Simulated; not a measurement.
YOF in space group R-3m (No. 166; Y on 6c, O on 6c, F on 6c) at seven volumes, HSE06 in a plane-wave PAW code, shape and atoms relaxed at each. One row is withheld.

```json
[
 {"V (Å³/atom)": "11.916", "P (GPa)": "16.63", "gap on the k-mesh (eV)": "6.83"},
 {"V (Å³/atom)": "12.309", "P (GPa)": "10.14", "gap on the k-mesh (eV)": "6.77"},
 {"V (Å³/atom)": "12.702", "P (GPa)": "4.64", "gap on the k-mesh (eV)": "6.71"},
 {"V (Å³/atom)": "13.095", "P (GPa)": "0.00", "gap on the k-mesh (eV)": "6.65"},
 {"V (Å³/atom)": "13.488", "P (GPa)": "-3.87", "gap on the k-mesh (eV)": "6.59"},
 {"V (Å³/atom)": "13.881", "P (GPa)": "-6.92", "gap on the k-mesh (eV)": "6.55"},
 {"V (Å³/atom)": "14.274", "P (GPa)": "?", "gap on the k-mesh (eV)": "?"}
]
```

Fit the shown pressures and predict the withheld one.

Third-order Birch–Murnaghan: P = (3/2)B₀(x^(7/2) − x^(5/2))[1 + (3/4)(B′ − 4)(x − 1)] with x = (V₀/V)^(2/3). Least squares on the six rows gives V₀ = 13.098 Å³/atom, B₀ = 139.0 GPa, B′ = 5.01. At V = 14.274, x = 0.9443 and P = -9.64 GPa. The run itself gave -8.84 GPa.

Do the same for the gap.

A parabola in y = ln(V/V₀) gives E_g = 6.65 + (-1.8)y + (1)y² eV; at y = 0.0860 that is 6.50 eV. The run gave 6.53 eV.

The workflow started from a Materials Project entry (that database holds measured and hypothetical structures alike); the Crystallography Open Database files this formula in space group No. 166, but the cells were not matched. Its standing as an ambient phase is unchecked. Symmetry was held in the HSE06 relaxation; whether a distortion lowers the energy is not shown. The run is not spin-polarised. Spin–orbit coupling is left out wherever it is not named.

Potentials: the earlier of the program's two PAW sets. The files were generated under PBE; for other functionals the program regenerates the frozen cores, and for LDA and PBEsol the local potential too.
